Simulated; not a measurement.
Relaxed ZrS2 (CdI2 type):

```yaml
crystal:
  lattice:
    - [3.67430, 0.00000, 0.00000]
    - [-1.83715, 3.18204, 0.00000]
    - [0.00000, 0.00000, 5.86030]
  atoms:
    - { symbol: Zr, position: [0.00000, 0.00000, 0.00000] }
    - { symbol: S, position: [0.33333, 0.66667, 0.24615] }
    - { symbol: S, position: [0.66667, 0.33333, 0.75385] }
```

In this cell atom 3 (S, nearest neighbour Zr at 2.565 Å; its periodic images, 3.7 Å or more away, move with it) is moved by u·(0.707, 0.707, 0.000) + v·(0.000, 0.000, 1.000); the rest is frozen.

Calculation: r2SCAN+rVV10 (plane waves to 500 eV, PAW, scalar-relativistic). k mesh 8×8×5 (Γ-centred), Fermi-Dirac smearing 0.05 eV. Stress and pressure are positive under compression. Points where atoms come too close for the PAW data are left out (x in tables, blank in figures). As the smearing reaches across the gap at some points, energies and forces of such displacements shift with the k mesh and the smearing. ZrS2 is run without spin polarisation. ZrS2 was relaxed with its symmetry unable to fall.

**Question.** Give the computed P (GPa) at all points of the grid u = -0.640, -0.427, -0.213, 0.000, 0.213, 0.427, 0.640 by v = -0.640, -0.427, -0.213, 0.000, 0.213, 0.427, 0.640.

**Answer.** P (GPa), with u across and v down:

```csv
v \ u,-0.640,-0.427,-0.213,0.000,0.213,0.427,0.640
-0.640,-7.7,-9.2,-10.0,-10.2,-10.0,-9.5,-8.6
-0.427,-4.4,-6.8,-8.1,-8.5,-8.2,-7.3,-6.1
-0.213,1.7,-2.3,-4.4,-5.1,-4.6,-3.2,-1.4
0.000,x,4.5,1.0,0.0,0.8,2.9,5.6
0.213,x,13.4,8.2,6.7,7.9,11.0,15.0
0.427,x,x,16.9,14.7,16.4,20.8,x
0.640,x,x,x,23.6,25.8,x,x
```

(A displaced cell: forces are minus the slopes of the energy, force constants its curvatures, and phonons follow from these.)
